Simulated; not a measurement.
Li2O (anti-fluorite, Fm-3m) under volume change, r²SCAN in a plane-wave PAW code, scaled uniformly.

```
V (Å³/atom)  E − E(relaxed) (meV/atom)  P (GPa)  gap on the k-mesh (eV)
-----------  -------------------------  -------  ----------------------
7.249                              [?]      [?]                     [?]
7.488                              8.7     6.11                    5.90
7.727                              2.1     2.84                    5.83
7.966                              0.0     0.02                    5.77
8.205                              1.8    -2.41                    5.70
8.444                              [?]      [?]                     [?]
8.683                             15.1    -6.33                    5.55
```

Q: Complete the blanks.

A: 
- 8.444, E − E(relaxed) (meV/atom): 7.0
- 8.444, P (GPa): -4.51
- 8.444, gap on the k-mesh (eV): 5.64
- 7.249, E − E(relaxed) (meV/atom): 20.6
- 7.249, P (GPa): 9.91
- 7.249, gap on the k-mesh (eV): 5.97

Q: What does a third-order Birch–Murnaghan fit give for V₀, B₀ and B′?

A: V₀ = 7.97 Å³/atom, B₀ = 87.1 GPa, B′ = 3.9.

Q: How does the gap respond to pressure, taking the slope from a straight-line fit of the gap against ln V over all seven volumes?

A: dE_g/d ln V ≈ -2.3 eV, so dE_g/dP = −(dE_g/d ln V)/B₀ ≈ 26 meV/GPa (for the gap sampled on this mesh).

The r²SCAN relaxation started from a rhombohedrally distorted, much larger cell and ended in the cubic anti-fluorite structure. The 21 % fall in volume on the way reflects that starting cell, and is not r²SCAN's error for anti-fluorite Li2O.

Potentials: the later of the program's two PAW sets.
